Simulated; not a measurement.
CmMnC2 in the CeNiC2-type structure

Method: PBE+U (U_eff = 4 eV on Cm 5f), scalar-relativistic; collinear spin; PAW, 420 eV, Γ-centred 8×8×8 mesh, 0.05 eV Gaussian smearing. The datasets are the program's generated set soft_2.

```
Cm Mn C
1.0
     3.75529    0.00000    0.00000
     0.00000    2.31776    3.06932
     0.00000   -2.31776    3.06932
Cm Mn C
1 1 2
Cartesian
  0.0000 0.0000 -0.0190
  1.8776 0.0000 2.4341
  1.8776 -0.7077 4.3258
  1.8776 0.7077 4.3258
```

The start was a prototype's sites filled with these elements, not a measured cell.

Magnetic state: ferrimagnetic, site spin moments Cm 6.70; Mn -2.01 μB.

The run above is the reference. The same cell was run again with other input settings; several of them aren't fit for production, so the rows show the settings' effect and aren't properties of the material.

```tsv
keys changed	outcome	ΔE (meV/atom)	P (GPa)	gap on the mesh (eV)	cell moment (μB)	largest force component (eV/Å)	SCF iterations	rough core-seconds	new warnings
none (reference)	converged	0.0	0.0	metal	4.92	0.002	–	–	–
basis.ecutwfc: 420 → "29.4 Ry"	converged	2.1	0.0	metal	4.92	0.002	12	25	cutoff below recommended
kpoints.mp_grid.grid: [8, 8, 8] → [6, 6, 6]; scf.eigensolver.kind: "davidson"	converged	-0.2	0.0	metal	4.92	0.017	13	17	–
kpoints.mp_grid.grid: [8, 8, 8] → [10, 10, 10]	converged	0.0	0.0	metal	4.93	0.006	12	50	–
kpoints.mp_grid.grid: [8, 8, 8] → [10, 10, 10]; scf.algorithm: "direct_min"	converged	0.0	0.0	metal	4.93	0.006	13	150	–
scf.occupations.method: "gaussian" → "cold"; scf.occupations.width: 0.05 → 0.3; kpoints.mp_grid.grid: [8, 8, 8] → [3, 3, 3]	converged	5.5	-0.4	metal	5.05	0.090	16	5	–
accuracy: "medium"; hamiltonian.hubbard: {"sites": [{"species": "Cm", "l": "f", "u_eff": 4.0}]} → {"sites": [{"species": "Cm", "l": "f", "u_eff": 6.0}], "double_counting": "fll"}	converged	–	0.9	metal	4.94	0.014	12	27	–
crystal.symmetry: {"detect": false}	converged	0.0	0.0	metal	4.92	0.002	12	70	–
```

ΔE is the energy with the smearing extrapolated to zero. It is left out where the change alters the Hamiltonian or the spin treatment. The varied runs start from atomic densities (corrected by the program's trained start where that serves), with the default search for lower states unless a row changes it, while the reference went on from a saved state, so a magnet may end in another state whatever the setting.

Problem. What happens with these changes: scf.occupations.method: "gaussian" → "cold"; scf.occupations.width: 0.05 → 0.025?

Solution. outcome converged, ΔE (meV/atom) 0.0, P (GPa) 0.0, gap on the mesh (eV) metal, cell moment (μB) 4.92, largest force component (eV/Å) 0.003, SCF iterations 13, rough core-seconds 28.

1 further run (cut off, refused for memory, with changed atoms or starts, or in doubt) is left out.

Of the reference: With a Hubbard U or exact exchange the result depends on the state in which the open shell ends, and a lower one can't be excluded. No spin–orbit coupling, a notable omission for heavy elements. Site moments are of spin, integrated over atomic spheres.

Hardware for the timed runs behind this: 2 threads of Intel Xeon 6975P-C (Granite Rapids). The hosts were shared, and the program was a development build.
